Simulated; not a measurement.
Relaxed TaC (rock salt):

```
TaC
1.0
    0.00000     4.46231     4.46231
    2.23115     0.00000     2.23115
    2.23115     2.23115     0.00000
C Ta
2 2
Direct
  0.00000   0.00000   0.00000
  0.50000   0.00000   0.00000
  0.25000   0.50000   0.50000
  0.75000   0.50000   0.50000
```

In each cell atom 3 (Ta, nearest neighbour C at 2.231 Å; its periodic images, 3.2 Å or more away, move with it) moves by s·(-1.000, 0.000, 0.000) (towards the nearest neighbour), the rest being held.

Method: r2SCAN (plane waves to 500 eV, PAW, scalar-relativistic). k mesh 7×14×14 (Γ-centred), Fermi-Dirac smearing 0.05 eV. E stands for the smeared free energy. With partly filled bands, energies and forces of such displacements shift with the k mesh and the smearing. Spin-orbit coupling is left out, though Ta is heavy. TaC is run without spin polarisation. TaC was relaxed with its symmetry unable to fall. The zero of ΔE is the undisplaced structure. The last digit holds for this mesh only.

```
s (Å)   ΔE (meV/cell)
------  -------------
-0.220          270.8
-0.176          158.8
-0.132       withheld
-0.088           34.6
-0.044            8.4
0.000             0.0
0.044             8.4
0.088            34.6
0.132        withheld
0.176           158.8
0.220           270.8
```

**Question.** Fit an even polynomial form (powers 2, 4) to the given rows and predict ΔE at s = 0.132.

**Answer.** Least squares on the 9 given rows: ΔE = (4282)·s² + (27140)·s⁴, in meV/cell with s in Å; root-mean-square residual 0.11 meV/cell. At 0.132 the fit gives 82.8 meV/cell; the calculation gives 82.4 meV/cell, so the interpolation is off by 0.4 (+0.5 %). The quadratic term alone would give 74.6 meV/cell.

(A displaced cell: forces are minus the slopes of the energy, force constants its curvatures, and phonons follow from these.)
